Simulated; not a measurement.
Bi₂NiSe₄:
```xyz
7
Lattice="4.0248 0.0000 0.0000 -2.0124 3.4856 0.0000 0.0000 0.0000 46.0000" Properties=species:S:1:pos:R:3 pbc="T T F"
Se     0.0000     0.0000    27.9200
Bi     2.0124     1.1619    19.7092
Se     2.0124     1.1619    24.2229
Bi     0.0000     2.3237    26.2908
Se     0.0000     2.3237    21.7771
Ni     0.0000     0.0000    23.0000
Se     0.0000     0.0000    18.0800
```
The run is spin-polarised; directions of the spins, atom by atom: 0 0 0 0 0 ↑ 0.
Free-standing layer in the xy plane with vacuum along z and no interaction between images.

Relaxed with PBE.

**Question.** All from PBE (plane waves, PAW), unless another level is named. Give the ionisation potential (Kohn–Sham).

**Answer.** 5.09 eV.

**Question.** Next, the band gap?

**Answer.** 0.21 eV (indirect).

**Question.** Next, the electron effective mass, in the valley on the Γ–M line that runs along y, 70 % of the way from Γ?

**Answer.** 0.48 along x, 0.98 along y (mₑ).

Space group P-3m1 (MnBi2Te4-type). The layer was typed in or built on a layer type; whether it exists free-standing was not checked. Symmetry was held in the PBE relaxation; its stability against distortions is not shown here. Spin order of the final state: ferromagnetic, the only order run, not a proven ground state. The cell computed holds one magnetic atom, so no antiferromagnetic order was within reach. No Hubbard U is applied. Scalar-relativistic: spin–orbit coupling is off unless named, which matters more the heavier the elements.

Potentials: the later of the program's two PAW sets.
